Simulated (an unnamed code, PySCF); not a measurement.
Data sheet of C2H4F2 (SMILES CC(F)F)

```json
[
 {"quantity": "dipole moment", "value": "2.19 D", "level": "B3LYP/def2-TZVPD, PySCF", "conditions": "[1]"},
 {"quantity": "dipole moment", "value": "2.06 D", "level": "PBE/def2-TZVPD, PySCF", "conditions": "[1]"},
 {"quantity": "highest occupied level", "value": "-9.44 eV", "level": "B3LYP/def2-TZVPD, PySCF", "conditions": "[1]"},
 {"quantity": "highest occupied level", "value": "-7.91 eV", "level": "PBE/def2-TZVPD, PySCF", "conditions": "[1]"},
 {"quantity": "mean static polarisability", "value": "30.0 bohr³", "level": "B3LYP/def2-TZVPD, PySCF", "conditions": "[1]"},
 {"quantity": "mean static polarisability", "value": "31.3 bohr³", "level": "PBE/def2-TZVPD, PySCF", "conditions": "[1]"},
 {"quantity": "orbital gap", "value": "9.53 eV", "level": "B3LYP/def2-TZVPD, PySCF", "conditions": "[1]"},
 {"quantity": "orbital gap", "value": "7.70 eV", "level": "PBE/def2-TZVPD, PySCF", "conditions": "[1]"},
 {"quantity": "atomisation energy", "value": "739.9 kcal/mol", "level": "CCSD(T)/CBS(cc-pVQZ,cc-pV5Z) + [CCSDT(Q) - CCSD(T)]/cc-pVDZ + core + X2C, the unnamed code", "conditions": "[2]"}
]
```

[1] gas phase, geometry PBE0-D3(BJ)/def2-SVP. [2] electronic, to ground-state atoms. No spin-orbit coupling.

Levels differ between rows, so values are not all on one footing.

The unnamed code is a program for electronic structure.
